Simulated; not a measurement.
La2O3-type Pa₂S₃

Computed with an electronic-structure code (plane waves, PAW, 420 eV cutoff): PBE, scalar-relativistic, collinear spin, Γ-centred 8×8×4 mesh, 0.05 eV Gaussian smearing; PAW files: the program's generated set soft_2.

```cif
data_structure
_symmetry_space_group_name_H-M 'P-3m1'
_symmetry_Int_Tables_number 164
_cell_length_a 3.9300
_cell_length_b 3.9300
_cell_length_c 9.8549
_cell_angle_alpha 90.000
_cell_angle_beta 90.000
_cell_angle_gamma 120.000
_cell_volume 131.81
loop_
_atom_site_label
_atom_site_type_symbol
_atom_site_symmetry_multiplicity
_atom_site_Wyckoff_symbol
_atom_site_fract_x
_atom_site_fract_y
_atom_site_fract_z
_atom_site_occupancy
Pa1 Pa 2 d 0.33333 0.66667 0.15661 1
S1 S 1 a 0.00000 0.00000 0.00000 1
S2 S 2 d 0.33333 0.66667 0.69261 1
```

The structure was built from a prototype; whether the compound forms in it isn't claimed.

Magnetic state: non-magnetic, site spin moments none.

The cell above was scaled in volume, and shape and atoms were relaxed at each volume within its symmetry. Energies are counted from the cell above.

At this volume the pressure is 0.06 GPa.

```json
{"V (Å³/atom)": "24.91", "ΔE (meV/atom)": "2.4", "P (GPa)": "0.62"}
{"V (Å³/atom)": "25.31", "ΔE (meV/atom)": "1.2", "P (GPa)": "0.38"}
{"V (Å³/atom)": "25.84", "ΔE (meV/atom)": "0.3", "P (GPa)": "0.17"}
{"V (Å³/atom)": "26.36", "ΔE (meV/atom)": "0.0", "P (GPa)": "0.06"}
{"V (Å³/atom)": "26.89", "ΔE (meV/atom)": "0.0", "P (GPa)": "-0.01"}
{"V (Å³/atom)": "27.42", "ΔE (meV/atom)": "0.1", "P (GPa)": "-0.05"}
{"V (Å³/atom)": "28.21", "ΔE (meV/atom)": "0.4", "P (GPa)": "-0.05"}
{"V (Å³/atom)": "29.00", "ΔE (meV/atom)": "0.7", "P (GPa)": "-0.05"}
```

(1) Can a bulk modulus be trusted from these points?

Answer:

(1) No. The energies are smooth (scatter 0.03 meV/atom), but the fit's B0′ of 26.7 is out of the usual range: the curve is too flat or too lopsided over this range, as for soft or weakly bound crystals, and a third-order form can't fix it.

No spin–orbit coupling, a notable omission for heavy elements. The run wasn't fully tested for a lower electronic state. The structure is built of weakly bound layers, and this functional has no dispersion term, so their spacing and all that hangs on it (volume, the soft elastic constants, low modes, dielectric constants) are poorly given. The run is a metal.

Cost: 8 of the runs behind this (inputs of 5 atoms) needed 34 to 54 s of wall time each (median 50 s), on 4 threads (processor not recorded). The program was a development build.
